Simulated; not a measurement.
One crystal and one scan (energy over volume and axial ratio) at two levels, r2SCAN (plane waves to 500 eV, PAW, scalar-relativistic) and PBE (plane waves to 420 eV, PAW, scalar-relativistic), each from its own relaxed cell and on its own mesh. The cell shown is that of r2SCAN.

NbAu$_{2}$ (space group P6/mmm)

```
NbAu2
1.0
    4.66046     0.00000     0.00000
   -2.33023     4.03607     0.00000
    0.00000     0.00000     2.74609
Nb Au
1 2
Direct
  0.00000   0.00000   0.00000
  0.66667   0.33333   0.50000
  0.33333   0.66667   0.50000
```

The relaxed cell is deformed in two ways at once: its volume V is scaled, and at that volume it is stretched along z (the c axis of the conventional cell) so that c/a changes. Fractional atomic positions are held.

The energy includes the smearing's −TS. NbAu2 is run without spin polarisation. NbAu2 was relaxed with its symmetry unable to fall. Spin-orbit coupling is left out, though Au is heavy. With partly filled bands, the response to shear is sensitive to the k mesh, so small differences along c/a are uncertain. Percentages come from the unrounded values. Both scans cover V/V₀ from 0.960 to 1.040 and (c/a)/(c/a)₀ from 0.960 to 1.040.

Results of r2SCAN:

- Lattice constant a (Å) = 4.660
- Lattice constant c (Å) = 2.746
- Relaxed volume (Å³/atom) = 17.22
- Modulus against c/a change at fixed volume, (3/4V)·∂²E/∂(ln c/a)² (fit, atoms clamped) (GPa) = 149

What does PBE give for the same quantities?


| quantity | PBE | r2SCAN − PBE |
|---|---|---|
| Lattice constant a (Å) | 4.687 | -0.027 (-0.6 %) |
| Lattice constant c (Å) | 2.767 | -0.021 (-0.8 %) |
| Relaxed volume (Å³/atom) | 17.55 | -0.33 (-1.9 %) |
| Modulus against c/a change at fixed volume, (3/4V)·∂²E/∂(ln c/a)² (fit, atoms clamped) (GPa) | 137 | +12 (+9 %) |

r2SCAN gives the higher value for: modulus against c/a change at fixed volume. r2SCAN gives the lower value for: lattice constant a; lattice constant c; relaxed volume.

(A scan under strain: stresses follow from slopes of the energy per volume, elastic moduli from its curvatures.)
